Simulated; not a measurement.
Starting cell, MgSe (rock salt):

```
MgSe
1.0
    0.00000     5.47223     5.47223
    2.73611     0.00000     2.73611
    2.73611     2.73611     0.00000
Se Mg
2 2
Direct
  0.00000   0.00000   0.00000
  0.50000   0.00000   0.00000
  0.25000   0.50000   0.50000
  0.75000   0.50000   0.50000
```

In this cell atom 3 (Mg, nearest neighbour Se at 2.736 Å; its periodic images, 3.9 Å or more away, move with it) is moved by u·(0.707, 0.707, 0.000) + v·(0.000, 0.000, 1.000); the rest is frozen.

Calculation: r2SCAN (plane waves to 500 eV, PAW, scalar-relativistic). k mesh 4×8×8 (Γ-centred), Fermi-Dirac smearing 0.05 eV. The energy includes the smearing's −TS. Points where atoms come too close for the PAW data are left out (x in tables, blank in figures). MgSe was relaxed with its symmetry unable to fall.

Changes of ΔE (meV/cell) from the point u = 0.000 Å, v = 0.000 Å when one coordinate moves alone (two changes are said to add if the coupling is within 5 % of the smaller one, nearly so within 20 %):

```tsv
point	change
u = 0.000 Å, v = -0.450 Å	518.5
u = -0.900 Å, v = 0.000 Å	1382.4
u = -0.450 Å, v = 0.000 Å	293.3
u = 0.450 Å, v = 0.000 Å	293.3
u = 0.900 Å, v = 0.000 Å	1382.4
u = 0.000 Å, v = 0.450 Å	518.5
```

Do the two effects add at u = 0.450 Å, v = 0.450 Å? Give the computed change.

The sum of the single changes is 293.3 + (518.5) = 811.8; the calculation gives 664.8, so the coupling contributes -147.0 (over 20 % of the smaller single change, not additive).

Do the two effects add at u = -0.900 Å, v = -0.450 Å? Give the computed change.

The sum of the single changes is 1382.4 + (518.5) = 1900.9; the calculation gives 1360.8, so the coupling contributes -540.1 (over 20 % of the smaller single change, not additive).

(For displaced atoms, the force is minus the slope of the energy, and its curvature is a force constant, which sets phonon frequencies.)
